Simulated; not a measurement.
This cell of HgS (cinnabar type, space group P3_221) is off equilibrium:

```
HgS
1.0
    4.46674     0.00000     0.00000
   -2.23337     3.86831     0.00000
    0.00000     0.00000     9.75908
Hg S
3 3
Direct
  0.76948   0.00000   0.66667
  0.00000   0.76948   0.33333
  0.23052   0.23052   0.00000
  0.48279   0.01865   0.15318
  0.00000   0.44666   0.83333
  0.55334   0.55334   0.50000
```

The numbers are results of PBE (plane waves to 420 eV, PAW, scalar-relativistic), not measurements. k mesh 7×7×3 (Γ-centred), Fermi-Dirac smearing 0.05 eV. The energy includes the smearing's −TS. Stress and pressure are positive under compression. HgS was relaxed with its symmetry unable to fall. Spin-orbit coupling is left out, though Hg is heavy. The PAW data are the program's earlier set. The relaxed volume of HgS is well above the measured one; the method has no dispersion term.

Problem. Predict the force on every atom, in eV/Å.

Solution. 
| atom | Fx | Fy | Fz |
|---|---|---|---|
| Hg1 | -0.007 | 0.030 | 0.074 |
| Hg2 | 0.795 | 0.351 | -0.771 |
| Hg3 | -0.080 | 0.176 | -0.294 |
| S4 | -0.643 | -0.534 | 1.121 |
| S5 | -0.013 | -0.007 | -0.093 |
| S6 | -0.052 | -0.017 | -0.038 |

Problem. What is the stress tensor (GPa)?

Solution. 
```
  -0.80    -0.81     1.40
  -0.81    -0.35     0.31
   1.40     0.31    -0.78
```
The pressure, a third of the trace, is -0.65 GPa.

Problem. In it atom 4 sits (0.120, 0.072, -0.132) Å away from its relaxed site. What is its energy relative to the relaxed cell?

Solution. 150 meV/cell.

(A displaced cell: forces are minus the slopes of the energy, force constants its curvatures, and phonons follow from these.)
